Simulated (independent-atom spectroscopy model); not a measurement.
## Core-loss edges of VPO₄

Material: VPO₄, density 3.792 g/cm³ (from a cell in the Crystallography Open Database). Simulated for a thin specimen: atoms × partial cross section (first Born approximation, Dirac-Hartree-Slater continuum), single scattering, no white lines or giant resonances. The tabulated P 2p energy lies about 5 eV above that of elemental phosphorus, near the values of phosphates. Listed are K, p, d and f edges from 35 to 3200 eV; where a pair is split by more than 0.35 of the window only the lower edge is given, and overlap of windows is ignored.

Conditions: 300 keV beam, collection semi-angle 10 mrad, window 200 eV.

```csv
edge (eV),assignment,relative intensity,cross section (b)
37,"V M2,3",98.4,66400
135,"P L2,3",100.0,67500
512,"V L2,3",10.7,7250
532,O K,11.9,2010
2146,P K,0.11,75.6
```
